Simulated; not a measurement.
Values for one crystal, relaxed and computed with DFT-PBEsol with PAW potentials; other levels are named.

Volume per atom: 11.04 Å³
Electronic character: metallic (no gap)
Bulk modulus (Birch–Murnaghan fit): 182 GPa
Pressure derivative B′: 4.9
Density of states at the Fermi level: 0.19 states/eV per atom (mean over ±0.08 eV)
Formation energy from the elements (no fitted shifts): -0.099 eV/atom

**Question.** Which compound is it?
A) FePt, L1₀ or tetragonal B2
B) TaRu, L1₀ or tetragonal B2
C) MnNi, L1₀ or tetragonal B2
D) NbIr, L1₀ or tetragonal B2

**Answer.** C, MnNi, L1₀ or tetragonal B2

Space group P4/mmm (L1₀ or tetragonal B2). Its axis ratio c/a = 1.42 departs by over 6 % from that of the usual cell of this phase: another minimum, or an error of the functional. The PBEsol relaxation kept the symmetry of its start, as lowered by the spin order; whether a distortion lowers the energy is not shown. The final state is antiferromagnetic, chosen from 5 collinear starts compared on coarse meshes (ties went to the first, and starts can fall back to one state), not a proven ground state. The references are the lowest solids computed at this level, not always the standard phases.

Potentials: the later of the program's two PAW sets.
